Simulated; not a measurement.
BaHfO₃ (cubic perovskite)

```
BaHfO3
1.0
    4.20624     0.00000     0.00000
    0.00000     4.20624     0.00000
    0.00000     0.00000     4.20624
Ba Hf O
1 1 3
Direct
  0.50000   0.50000   0.50000
  0.00000   0.00000   0.00000
  0.00000   0.50000   0.00000
  0.50000   0.00000   0.00000
  0.00000   0.00000   0.50000
```

Method: PBE (plane waves to 420 eV, PAW, scalar-relativistic). DFPT wavenumbers on a 6×6×6 k mesh, in cm⁻¹; i marks imaginary ones, q is in fractions of the reciprocal vectors of the cell shown, and the three acoustic modes at Γ are left out. The non-analytic (LO-TO) term is not included, so polar modes at Γ have their transverse values. BaHfO3 is run without spin polarisation. BaHfO3 was relaxed with its symmetry unable to fall. Spin-orbit coupling is left out, though Hf is heavy. The relaxation of BaHfO3 began in P4mm and ended in this group.

### Question
Does any mode at Γ, X = (0.5, 0.0, 0.0), M = (0.5, 0.5, 0.0), R = (0.5, 0.5, 0.5) come out imaginary?

### Answer
No imaginary mode at these points (lowest 26 cm⁻¹ at R = (0.5, 0.5, 0.5)); other wave vectors were not tested.

### Question
Predict the phonon wavenumbers at Γ, X = (0.5, 0.0, 0.0), M = (0.5, 0.5, 0.0), R = (0.5, 0.5, 0.5).

### Answer
```
q                                                                         wavenumbers (cm⁻¹)
-------------------  -----------------------------------------------------------------------
Γ                                                      95 (×3), 179 (×3), 202 (×3), 495 (×3)
X = (0.5, 0.0, 0.0)  78 (×2), 91 (×2), 131, 168, 201 (×2), 238, 266 (×2), 394, 481 (×2), 706
M = (0.5, 0.5, 0.0)   78, 78 (×2), 82, 105, 177 (×2), 277 (×2), 296 (×2), 404, 463, 549, 753
R = (0.5, 0.5, 0.5)                      26 (×3), 97 (×3), 212 (×3), 365 (×3), 539 (×2), 783
```
